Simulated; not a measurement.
**How much do the gradients of FePt depend on the method?**

Cell: an entry of the Crystallography Open Database (COD), whose atoms a relaxation with PBE at fixed cell left in place.

```cif
data_structure
_symmetry_space_group_name_H-M 'P 1'
_symmetry_Int_Tables_number 1
_cell_length_a 2.7235
_cell_length_b 2.7235
_cell_length_c 3.7200
_cell_angle_alpha 90.000
_cell_angle_beta 90.000
_cell_angle_gamma 90.000
_cell_volume 27.59
loop_
_atom_site_label
_atom_site_type_symbol
_atom_site_fract_x
_atom_site_fract_y
_atom_site_fract_z
_atom_site_occupancy
Fe1 Fe 0.00000 0.00000 0.00000 1
Pt2 Pt 0.50000 0.50000 0.50000 1
```

Sites (sets of like atoms) are named by element and the number of their first atom in this list.

First run. Computed with an electronic-structure code: DFT, PBE, plane waves and PAW, scalar-relativistic, collinear spin, 420 eV cutoff, Γ-centred 12×12×9 k-points, Fermi–Dirac smearing 0.05 eV. Start moments as typed (μB): 3 on each Fe, none on the rest.

```
site  atom  V_zz (10²¹ V/m²)     η  m (μB)
  Fe     1              1.98  0.00    2.96
  Pt     2              3.72  0.00    0.39
```

Second run. The same atoms and settings, except that the functional is r2SCAN and the cutoff is 500 eV.

(1) What does the second run give?

Results:

(1) 

| site | atom | V_zz | η | change of V_zz | m (μB) |
| --- | --- | --- | --- | --- | --- |
| Fe | 1 | 2.35 | 0.00 | +0.37 | 3.29 |
| Pt | 2 | 7.47 | 0.00 | +3.75 | 0.41 |

The largest change of V_zz is on Pt, from 3.72 to 7.47. In per cent, |V_zz| changes by +101 on Pt (all sites that start above 2). The absolute magnetisation of the cell goes from 3.5 to 3.9 μB. Isomer shifts (Fe against α-Fe, from the density at the nucleus and a line fitted to measured compounds for each functional; the lines scatter by about 0.1 mm/s, so smaller changes between functionals mean little): Fe 0.32 → 0.30 mm/s.

The run finds no gap above 0.1 eV (a metal, or nearly one), so the gradients can move by 10 % or more with the k-mesh. Spin–orbit coupling is left out, which by the program's warning shifts gradients at and beside heavy atoms such as Pt by some per cent, and by up to a factor of two. The magnetic order is the one that the run reached from its start moments, not necessarily the measured one.
For the first run: With these PAW files V_zz is typically within 2 to 3 % of all-electron values, but misses above 10 % occur on Fe.
For the second run: The program didn't check the stability of this electronic state in full, so a lower one may lie near. With these PAW files V_zz is typically within 2 to 3 % of all-electron values, but misses above 10 % occur on Fe, Pt.

Time and hardware: of two timed runs behind this (inputs of 2 atoms), the shorter took 18 s of wall time and the longer 43 s, on one thread of Arm Neoverse V2. Launch command: `dft run input.yaml --threads 1 --pin off --max-ram 3072MiB --backend cpu --events-out ev --progress --plain --runs-dir out`. The hosts were shared, so the times are rough. The program was a development build.
